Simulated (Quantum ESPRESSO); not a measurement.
# PbBrF (P4/nmm) under strain

```
PbBrF
1.0
    4.18506     0.00000     0.00000
    0.00000     4.18506     0.00000
    0.00000     0.00000     7.66234
Pb Br F
2 2 2
Cartesian
  0.00000   2.09253   6.20190
  2.09253   0.00000   1.46044
  2.09253   0.00000   5.00144
  0.00000   2.09253   2.66090
  2.09253   2.09253   0.00000
  0.00000   0.00000   0.00000
```
The cell comes from the Materials Project (a computed structure). It is PbBrF in P4/nmm; whether this form has been observed was not checked. Stability against distortions was not tested. Forces on the atoms reach 0.15 eV/Å at this level.

Isotropic strain: all lattice vectors are scaled together, so the volume changes by about three times as much; fractional positions kept.

Method: field gradients by a PBE PAW density (pw.x of a modified build of Quantum ESPRESSO, JTH datasets) with the all-electron reconstruction of Petrilli and co-workers, 22.5 Ha, k-mesh 6×6×3 through Γ. Values are those of the named site's first atom. Cores are frozen. Against all-electron runs on small test molecules, this scheme's |Vzz| missed by −5 % on Br, −6 to +4 % (−29 % in KF) on F. Pb had no test against all-electron runs. Spin–orbit coupling is left out, a limit on Pb. Static lattice: thermal averaging is not included.

Unchanged cell: Vzz Pb (a.u.) = 0.844, Vzz Br (a.u.) = -0.720, Vzz F (a.u.) = -0.021.

Question: How do these values move along the path (lattice scale factor: 0.98, 1.02)?

Answer: 
| lattice scale factor | Vzz Pb (a.u.) | Vzz Br (a.u.) | Vzz F (a.u.) |
|---|---|---|---|
| 0.98 | 0.885 | -0.713 | -0.025 |
| 1 | 0.844 | -0.720 | -0.021 |
| 1.02 | 0.809 | -0.726 | -0.017 |

As single numbers, gradients under 0.02 a.u. lie near what cutoff and mesh leave (some 0.003 a.u. in our sweeps); these rows share cutoff and mesh counts, so their differences are steadier.
